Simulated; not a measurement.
Here is the system:

Relaxed GeTe (alpha-GeTe type, space group R3m):

```yaml
crystal:
  lattice:
    - [4.22711, 2.44052, 7.28006]
    - [-2.11355, 1.22026, 3.64003]
    - [0.00000, -2.44052, 3.64003]
  atoms:
    - { symbol: Ge, position: [0.11712, 0.23425, 0.23425] }
    - { symbol: Ge, position: [0.61712, 0.23425, 0.23425] }
    - { symbol: Te, position: [0.38288, 0.76575, 0.76575] }
    - { symbol: Te, position: [0.88288, 0.76575, 0.76575] }
```

Scan: atom 3 (Te, nearest neighbour Ge at 2.852 Å; its periodic images, 4.2 Å or more away, move with it) is displaced towards the nearest neighbour, direction (-0.741, -0.428, 0.517) in Cartesian axes, by s. The other atoms stay.

Level of theory: PBE (plane waves to 420 eV, PAW, scalar-relativistic). k mesh 4×8×8 (Γ-centred), Fermi-Dirac smearing 0.05 eV. E stands for the smeared free energy. GeTe was relaxed with its symmetry unable to fall. Spin-orbit coupling is left out, though Te is heavy. The PAW data are the program's earlier set. The zero of ΔE is the undisplaced structure.

The scan covers s from -0.290 to 0.290 Å in 11 points.

Task: Is this a single well or a double well?

Result: A single well with its minimum at or next to zero displacement.

Task: Is the energy the same for displacements of ±0.290 Å, and if not, which side lies higher?

Result: Not even: the positive side lies higher at ±0.290 Å. With its periodic images moving along, the atom's site symmetry in this cell is m.

Task: What force acts on the atom along the line at s = -0.290 Å?

Result: 0.826 eV/Å.

Task: What is the energy change at s = 0.290 Å?

Result: 214.2 meV/cell.

Task: What is the force constant k = d²E/ds² of this move at s = 0?

Result: 3.79 eV/Å².

(A displaced cell: forces are minus the slopes of the energy, force constants its curvatures, and phonons follow from these.)
